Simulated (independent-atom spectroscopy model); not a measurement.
Calculated: angle-resolved photoelectron peak ratio of a uniform film on a substrate, with effective attenuation lengths from TPP-2M inelastic mean free paths (nominal band gaps) corrected for elastic scattering by the single-scattering albedo, Dirac-Hartree-Slater cross sections, magic-angle geometry in the dipole approximation. Angles are from the surface normal. Film Be (1.85 g/cm³) on MgO (3.58 g/cm³), photon energy 1253.6 eV, peaks Be 1s (film) and O 1s (substrate).

Attenuation lengths: 2.63 nm for the film peak in the film, 1.80 nm for the substrate peak in the film and 1.59 nm in the substrate.

**Question.** The model is R = R∞·[1 − exp(−d/(L_f cos θ))]/exp(−d/(L_s cos θ)), with L_f and L_s the lengths of the film and substrate peaks in the film, and R∞ = 0.2665 the ratio of the two bulk signals. How thick is the film?

| emission angle (°) | film/substrate ratio |
| --- | --- |
| 0 | 0.124 |
| 10 | 0.126 |
| 20 | 0.134 |
| 30 | 0.150 |
| 40 | 0.179 |
| 45 | 0.201 |
| 50 | 0.231 |
| 55 | 0.276 |

**Answer.** d = 0.88 nm. At normal emission 1 − exp(−d/L_f) = 0.285 and exp(−d/L_s) = 0.614, which gives R ≈ 0.124.
